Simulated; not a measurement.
Lu3Th: a workflow

The computed numbers are results of PBEsol, scalar-relativistic (no spin polarisation) in a plane-wave PAW code at 420 eV, Γ-centred 10×10×4 mesh, 0.05 eV Gaussian smearing. The datasets are the program's generated set soft_2.

The chain of runs began from a structure of the Materials Project database, expanded in volume; all values here are this work's own. Such entries can be computed or ordered models and not known phases.

Starting cell:

```
CELL_PARAMETERS angstrom
3.61879 0.00000 0.00000
-1.80940 3.13397 0.00000
0.00000 0.00000 11.54674
ATOMIC_POSITIONS crystal
Lu 0.00000 0.00000 0.00000
Lu 0.33333 0.66667 0.75577
Lu 0.33333 0.66667 0.24423
Th 0.00000 0.00000 0.50000
```

The steps in volume:

```tsv
run	level	k-mesh	kind	V (Å³/atom)	P (GPa)	E − E(final) (meV/atom)	gap on the mesh (eV)
1	PBEsol	6×6×2	fixed cell	32.74	-6.1	–	metal
2	PBEsol	6×6×2	shape and atoms relaxed, volume fixed	32.74	-6.1	–	metal
3	PBEsol	6×6×2	shape and atoms relaxed, volume fixed	31.42	-4.7	–	metal
4	PBEsol	6×6×2	shape and atoms relaxed, volume fixed	29.85	-2.6	–	metal
5	PBEsol	6×6×2	shape and atoms relaxed, volume fixed	28.65	-0.5	–	metal
6	PBEsol	10×10×4	shape and atoms relaxed, volume fixed	28.65	-0.4	0.0	metal
```

At this volume the pressure is -0.37 GPa; it isn't quite the equilibrium of this level of theory.

The final structure (symmetry read at 0.01 Å). The structure is hexagonal, space group P-6m2 (No. 187). The conventional cell has a = 3.463 Å, b = 3.463 Å, c = 11.030 Å, α = 90.00°, β = 90.00°, γ = 120.00°. Lu (site symmetry -6m2) has 12 Lu at 3.35 to 3.46 Å as nearest neighbours. Around Lu (site symmetry 3m) lie 9 Lu at 3.35 to 3.46 Å and 3 Th at 3.47 Å. Th (site symmetry -6m2) has 6 Th at 3.46 Å and 6 Lu at 3.47 Å as nearest neighbours. (Neighbours are counted to 15 % beyond the shortest distance.)

At the final geometry the gap, band path included, is zero (metallic). The runs in the table took roughly 5 core-minutes.

**Reading the result.**

With 87 valence electrons in the calculation's cell and no magnetic order, the bands, two electrons each, can't all be full or empty: band theory demands a metal. (Only strong correlation, outside this picture, could make a Mott insulator of it.)

Scalar-relativistic only: spin–orbit splittings of the heavy atoms' levels are missing.
